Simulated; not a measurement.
Relaxed-ion elastic tensor of TiC (rock salt, space group No. 225) in GPa (Voigt order), the unnamed program at the LDA level (PAW); density 5.14 g/cm³, 9.67 Å³ per atom.

```
589  129  129  0.0  0.0  0.0
129  589  129  0.0  0.0  0.0
129  129  589  0.0  0.0  0.0
0.0  0.0  0.0  179  0.0  0.0
0.0  0.0  0.0  0.0  179  0.0
0.0  0.0  0.0  0.0  0.0  179
```

Is the crystal mechanically stable?

Yes: the smallest eigenvalue of C is 179 GPa.

Work out the Voigt, Reuss and Hill averages.

K_V = 282, K_R = 282, K_H = 282; G_V = 199, G_R = 196, G_H = 198 GPa.

Give Young's modulus, Poisson's ratio, Pugh's ratio and the universal anisotropy index.

E = 9KG/(3K + G) = 481 GPa; ν = 0.22; K/G = 1.43 (brittle by the Pugh limit of 1.75); A_U = 5G_V/G_R + K_V/K_R − 6 = 0.08.

Estimate the sound speeds and the Debye temperature.

v_l = √((K + 4G/3)/ρ) = 10300 m/s, v_t = √(G/ρ) = 6200 m/s, mean 6860 m/s; Θ = (h/k)(3n/4πV)^(1/3) v_m = 958 K.

Give the Zener ratio and Young's modulus along [100], [110] and [111].

A = 2C44/(C11 − C12) = 0.78; 1/E = S11 − 2(S11 − S12 − S44/2)Γ with Γ = 0, 1/4, 1/3 gives 542, 464, 442 GPa.

Solve the Christoffel equation for the three sound speeds along [100], [110], [111].

Eigenvalues of C_ijkl n_j n_l equal ρv². In km/s, slowest first: [100] 5.89, 5.89, 10.70; [110] 5.89, 6.69, 10.22; [111] 6.43, 6.43, 10.06.

Space group Fm-3m (rock salt). The LDA relaxation kept the symmetry of its start. No spin polarisation was allowed. As this level gives no gap, shear constants depend on the k-mesh and smearing (Fermi–Dirac, 0.1 eV here).

Potentials: the earlier of the program's two PAW sets. The files were generated under PBE; for other functionals the program regenerates the frozen cores, and for LDA and PBEsol the local potential too.
